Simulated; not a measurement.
SiW (CsCl type), relaxed with r²SCAN (plane waves, PAW): a = 3.037 Å, b = 3.037 Å, c = 3.037 Å, α = 90.00°, β = 90.00°, γ = 90.00°.

* **ΔH_f (eV/atom)**: 0.21
* **B₀ by P(V) fit (GPa)**: 251
* **K_Hill (GPa)**: 248
* **G_Hill (GPa)**: 54.1
* **Θ_D (K)**: 290

Q: The same phase is relaxed and computed with PBEsol in the same code. What are the cell and these values now?

A: a = b = c = 3.031 Å, α = β = γ = 90.00°.

- ΔH_f (eV/atom): 0.05
- B₀ by P(V) fit (GPa): 250
- K_Hill (GPa): 247
- G_Hill (GPa): 64.1
- Θ_D (K): 315

Constructed cells (a structure type filled with these elements, in neither database checked): SiW, CsCl type. All cells were relaxed under the symmetry of their starts (and spin orders); stability against distortions was not tested throughout. Named crystals with no word on spin ran without spin polarisation. Spin–orbit coupling is left out wherever it is not named.

Potentials: the earlier of the program's two PAW sets. The files were generated under PBE; for other functionals the program regenerates the frozen cores, and for LDA and PBEsol the local potential too.

The program is a plane-wave DFT code.

Formation energies count from the lowest solids of the elements computed at the same level, not from gases.
